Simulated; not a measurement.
Crystals of one structure type (CsCl type), relaxed and computed with r²SCAN in a plane-wave PAW code; HSE06 gaps on those cells.

| crystal | a (Å) | gap (eV) | HSE06 gap (eV) | B₀ by P(V) fit (GPa) | ΔH_f (eV/atom) |
|---|---|---|---|---|---|
| CsCl | 4.140 | 5.91 | 6.53 | 18.3 | -2.19 |
| CsBr | 4.324 | 5.19 | 5.60 | 15.4 | -2.03 |
| CsI | [?] | [?] | [?] | [?] | [?] |
| CsAu | 4.274 | 1.32 | 1.17 | 13.9 | -0.36 |

Problem. Some entries are withheld; supply them.

Solution. 
- CsI, a (Å): 4.611
- CsI, gap (eV): 4.51
- CsI, HSE06 gap (eV): 4.79
- CsI, B₀ by P(V) fit (GPa): 12.1
- CsI, ΔH_f (eV/atom): -1.78

Standing as an ambient phase not checked: CsAu, CsCl type. All cells were relaxed under the symmetry of their starts (and spin orders); stability against distortions was not tested throughout. Scalar-relativistic: spin–orbit coupling is off unless named, which matters more the heavier the elements.

Potentials: the later of the program's two PAW sets.

Formation energies count from the lowest solids of the elements computed at the same level, not from gases.
